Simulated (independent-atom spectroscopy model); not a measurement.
X-ray reflectivity of Ru / Si

Simulated: specular X-ray reflectivity by Parratt recursion with Névot-Croce roughness and Henke factors; no beam divergence or background; θ is the grazing angle of incidence, not 2θ. Photon energy 8047.8 eV; layers from the top.

```
layer  density (g/cm³)  thickness (nm)  roughness of its top (nm)
   Ru            12.05            32.9                       0.55
   Si             2.33       substrate                       0.73
```

```
θ (°)  log₁₀ R
 0.08    -0.01
 0.11    -0.02
 0.14    -0.02
 0.17    -0.03
  0.2    -0.03
 0.23    -0.04
 0.26    -0.04
 0.29    -0.05
 0.32    -0.06
 0.35    -0.07
 0.38    -0.09
 0.41    -0.12
 0.44    -0.17
 0.47    -0.33
  0.5    -0.62
 0.53    -0.97
 0.56    -1.05
 0.59    -1.14
 0.62    -1.73
 0.65    -1.38
 0.68    -1.50
 0.71    -2.16
 0.74    -1.82
 0.77    -1.71
  0.8    -2.18
 0.83    -2.48
 0.86    -2.03
 0.89    -2.11
 0.92    -2.72
 0.95    -2.68
 0.98    -2.32
 1.01    -2.45
 1.04    -3.08
 1.07    -2.95
  1.1    -2.61
 1.13    -2.74
 1.16    -3.33
 1.19    -3.27
 1.22    -2.90
 1.25    -2.98
 1.28    -3.50
 1.31    -3.61
 1.34    -3.20
 1.37    -3.21
  1.4    -3.64
 1.43    -3.95
 1.46    -3.52
 1.49    -3.45
 1.52    -3.76
 1.55    -4.23
 1.58    -3.87
 1.61    -3.70
 1.64    -3.91
 1.67    -4.39
  1.7    -4.23
 1.73    -3.98
 1.76    -4.08
 1.79    -4.49
 1.82    -4.59
 1.85    -4.29
```

The reflectivity stays below one half from 0.47° on. Away from its ends the grid shows 11 minima deeper than 0.02 in log₁₀ R, and log₁₀ R is -4.3 at 1.85°.
